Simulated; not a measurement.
Starting cell, YN (rock salt):

```
YN
1.0
    0.00000     4.85616     4.85616
    2.42808     2.42808     4.85616
    2.42808     2.42808     0.00000
Y N
2 2
Direct
  0.00000   0.00000   0.00000
  0.50000   0.00000   0.00000
  0.00000   0.50000   0.50000
  0.50000   0.50000   0.50000
```

The atoms are displaced by Q × the pattern below (from a DFPT mode at X = (0.5, 0.5, 0.0), largest move 1; Q in Å), at fixed cell. It is one choice among 2 degenerate patterns. (q is in reciprocal vectors of the primitive cell; the cell shown is doubled to hold the pattern.)

```
atom      x       y      z
----  -----  ------  -----
Y1    0.000   1.000  0.000
Y2    0.000  -1.000  0.000
N3    0.000   0.458  0.000
N4    0.000  -0.458  0.000
```

Method: PBEsol (plane waves to 420 eV, PAW, scalar-relativistic). k mesh 12×12×12 (Γ-centred), Fermi-Dirac smearing 0.05 eV. E stands for the smeared free energy. The relaxation of YN began in P3_121 and ended in this group. YN is run without spin polarisation. YN was relaxed with its symmetry unable to fall. ΔE is measured from the undisplaced structure.

```json
[
 {"Q (Å)": "-0.100", "ΔE (eV/cell)": "0.1107"},
 {"Q (Å)": "-0.067", "ΔE (eV/cell)": "0.0459"},
 {"Q (Å)": "-0.033", "ΔE (eV/cell)": "0.0107"},
 {"Q (Å)": "0.000", "ΔE (eV/cell)": "0.0000"},
 {"Q (Å)": "0.033", "ΔE (eV/cell)": "0.0107"},
 {"Q (Å)": "0.067", "ΔE (eV/cell)": "0.0459"},
 {"Q (Å)": "0.100", "ΔE (eV/cell)": "0.1107"}
]
```

Q: Which DFPT wavenumber at X = (0.5, 0.5, 0.0) belongs to this mode?
A) 163 cm⁻¹
B) 234 cm⁻¹
C) 443 cm⁻¹
D) 278 cm⁻¹

A: A, 163 cm⁻¹. The curvature of the scan gives 165 cm⁻¹

(For displaced atoms, the force is minus the slope of the energy, and its curvature is a force constant, which sets phonon frequencies.)
